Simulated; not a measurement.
Molecular dynamics of perovskite-structured BaThO3

Level of theory: DFT, PBEsol, scalar-relativistic, no spin polarisation; plane waves to 420 eV with PAW datasets, Γ-centred 2×3×3 mesh, 0.05 eV Gaussian smearing; PAW files: the program's generated set soft_2.

The compound is reported in the structure type of the start. The ideal cubic cell shuts out tilts of the octahedra, which such structures often take.

A 2×1×1 supercell of the relaxed crystal (10 atoms) starts from its ideal positions with Maxwell–Boltzmann velocities for 300 K; NVT with a Langevin thermostat, time step 1.5 fs.

```yaml
crystal:
  lattice:
    - [9.0861569868, 0.0, 0.0]
    - [0.0, 4.5430784934, 0.0]
    - [0.0, 0.0, 4.5430784934]
  atoms:
    - { symbol: Ba, position: [0.0, 0.0, 0.0] }
    - { symbol: Th, position: [0.25, 0.5, 0.5] }
    - { symbol: O, position: [0.0, 0.5, 0.5] }
    - { symbol: O, position: [0.25, 0.5, 0.0] }
    - { symbol: O, position: [0.25, 0.0, 0.5] }
    - { symbol: Ba, position: [0.5, 0.0, 0.0] }
    - { symbol: Th, position: [0.75, 0.5, 0.5] }
    - { symbol: O, position: [0.5, 0.5, 0.5] }
    - { symbol: O, position: [0.75, 0.5, 0.0] }
    - { symbol: O, position: [0.75, 0.0, 0.5] }
basis:
  ecutwfc: 420
  ecutrho_ratio: 4
kpoints:
  mp_grid: { grid: [2, 3, 3] }
hamiltonian:
  xc: pbesol
scf:
  occupations: { method: gaussian, width: 0.05 }
output:
  forces: true
  stress: true
  eigenvalues: true
md:
  timestep: 1.5
  n_steps: 40
  ensemble: nvt_langevin
  temperature: 300
  initial_velocities: maxwell_boltzmann
  seed: 11666
```

Launched as:
```sh
dft run input.yaml --threads 8 --pin off --max-ram 12288MiB --backend cpu --events-out ev --progress --plain --runs-dir out
```

Problem. How do temperature, potential energy and pressure develop over the first steps?

Solution. Kinetic energy flows into the lattice: the temperature goes from 270 K to a minimum of 131 K at 34.5 fs and stands at 177 K after 60 fs, with the potential energy 14 meV/atom over the start. Starting from the bottom of their wells, the modes swing together and trade kinetic for potential energy, and the thermostat adds or takes energy besides: kinetic plus potential energy has changed by 2 meV/atom at the last step. On so few atoms its random kicks make the temperature jump from step to step. The run is far too short for thermal averages. The temperature counts 3N degrees of freedom, and the pressure holds the kinetic part.

```
t (fs)  T (K)  E_pot − E_pot(0) (meV/atom)  P (GPa)  rms shift (Å)
   0.0    270                          0.0     0.15          0.000
   6.0    190                          2.3     0.15          0.027
  12.0    165                          6.1     0.17          0.049
  18.0    187                          7.7     0.15          0.066
  24.0    153                          7.4     0.03          0.080
  30.0    151                          6.7    -0.08          0.093
  36.0    156                          8.5    -0.05          0.102
  42.0    155                         13.2     0.12          0.112
  48.0    203                         15.4     0.23          0.120
  54.0    180                         15.8     0.12          0.131
  60.0    177                         13.7    -0.11          0.141
```

Problem. At t = 51.0 fs the atoms stand as follows. Give the forces (eV/Å).
```xyz
10
Lattice="9.086 0.000 0.000 0.000 4.543 0.000 0.000 0.000 4.543" Properties=species:S:1:pos:R:3 pbc="T T T"
Ba   -0.045    0.028   -0.049
Th    2.241    2.219    2.231
O     0.007    2.356    2.153
O     2.182    2.385   -0.065
O     2.342   -0.028    2.105
Ba    4.642    0.011    0.070
Th    6.797    2.308    2.291
O     4.592    2.180    2.168
O     6.789    2.241   -0.076
O     6.919    0.102    2.293
```

Solution. 
```tsv
atom	Fx	Fy	Fz
Ba1	0.20	-0.20	0.22
Th2	0.58	0.57	-0.27
O3	-0.38	-0.07	0.01
O4	-0.02	-0.13	0.14
O5	0.07	-0.04	-0.06
Ba6	-0.37	0.10	0.17
Th7	0.76	0.64	-1.14
O8	-0.75	0.02	-0.19
O9	-0.08	0.07	1.19
O10	-0.02	-0.97	-0.06
```

It ran for 53 s on 8 threads of Arm Neoverse V2 (shared host), peak memory 0.77 GiB.

These numbers lack spin–orbit coupling.
